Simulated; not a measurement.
Sn (beta-Sn type, space group I4_1/amd)

```
Sn
1.0
   -2.91656     2.91656     1.57902
    2.91656    -2.91656     1.57902
    2.91656     2.91656    -1.57902
Sn
2
Direct
  0.75000   0.25000   0.50000
  0.00000   0.00000   0.00000
```

In each cell atom 2 (Sn, nearest neighbour Sn at 3.022 Å; its periodic images, 3.158 Å or more away, move with it) moves by s·(0.000, 0.000, 1.000) (along Cartesian z), the rest being held.

Computed with PBEsol (plane waves to 420 eV, PAW, scalar-relativistic). k mesh 13×13×13 (Γ-centred), Fermi-Dirac smearing 0.05 eV. The energy includes the smearing's −TS. With partly filled bands, energies and forces of such displacements shift with the k mesh and the smearing. F∥ is the force on the atom along that direction. Sn was relaxed with its symmetry unable to fall. The PAW data are the program's earlier set. The zero of ΔE is the undisplaced structure.

Task: Predict the ΔE (eV/cell) and F∥ (eV/Å) at s (Å) = -0.546, -0.364, -0.182, 0.728, 0.910.

Result: 
```tsv
s (Å)	ΔE (eV/cell)	F∥ (eV/Å)
-0.546	0.0422	0.083
-0.364	0.0237	0.111
-0.182	0.0065	0.070
0.728	0.0522	-0.023
0.910	0.0501	0.045
```

(A displaced cell: forces are minus the slopes of the energy, force constants its curvatures, and phonons follow from these.)
